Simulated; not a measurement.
## Which arrangement of a defect in wurtzite GaN is lowest?

Calculated with an electronic-structure code (density functional theory, PAW, plane waves); no spin–orbit coupling unless a column names it. Supercell Ga46N48Bi, charge 0, a = 9.548 Å, b = 11.025 Å, c = 10.371 Å, α = 90.00°, β = 90.00°, γ = 90.00°, the single k point (¼, ¼, ¼) without its symmetry partners. All starts hold the same atoms, so total energies compare directly. Each was relaxed with PBEsol in a fixed cell.

Starts (places in fractions of the cell):
- start 1: Bi started on a Ga site and a Ga vacancy, 4.50 Å apart on the ideal sites at (0.500, 0.417, 0.500; 0.500, 0.083, 0.250)
- start 2: Bi started on a Ga site and a Ga vacancy, 8.21 Å apart on the ideal sites at (0.500, 0.417, 0.500; 0.167, 0.917, 1.000)
- start 3: Bi started on a Ga site and a Ga vacancy, 3.18 Å apart on the ideal sites at (0.500, 0.417, 0.500; 0.333, 0.333, 0.250)
- start 4: Bi started on a Ga site and a Ga vacancy, 5.19 Å apart on the ideal sites at (0.500, 0.417, 0.500; 0.500, 0.417, 1.000)

Question: Which start is likely to end lowest, and by about how much?

Answer: PBEsol: start 4, by 0.12 eV over the next.

```
  start  PBEsol energy above the lowest (eV)  moment (μB; PBEsol)    nearest atoms at the end (Å)
start 1                                 1.00                  1.0  N 2.09, N 2.09, N 2.11, N 2.12
start 2                                 1.17                  1.0  N 2.10, N 2.10, N 2.10, N 2.12
start 3                                 0.12                  1.0  N 2.03, N 2.11, N 2.12, N 2.19
start 4                                 0.00                  1.0  N 2.12, N 2.12, N 2.12, N 2.21
```

By PBEsol the Boltzmann weight of the second against the lowest is about 0.3 at 1000 K, before site counts and vibrations. In start 4 the two lie half a cell apart, so each meets a partner on both sides. By PBEsol, against the pair started farthest apart (start 2), the nearest (start 3) lies 1.05 eV lower, and the lowest (start 4) binds by 1.17 eV; the far pair isn't yet free of its partner and images.

Nearest atoms count from the first placed atom, else from the first vacant site. Each end is a point of small forces, not tested as a minimum, and a lower structure may exist that no start reached.

Timing: 5 timed runs behind this (inputs of 95 atoms) took 27 s to 2.9 min of wall time each (median 38 s), on one NVIDIA H100 GPU, with 4 threads of AMD EPYC 7R13. Launch command: `dft run in.yaml --threads 4 --pin off --max-ram 61750MiB --runs-dir r --events-out ev --progress --plain --backend cuda --devices 0, --max-vram 37GiB`. The hosts were shared, and the program was a development build.
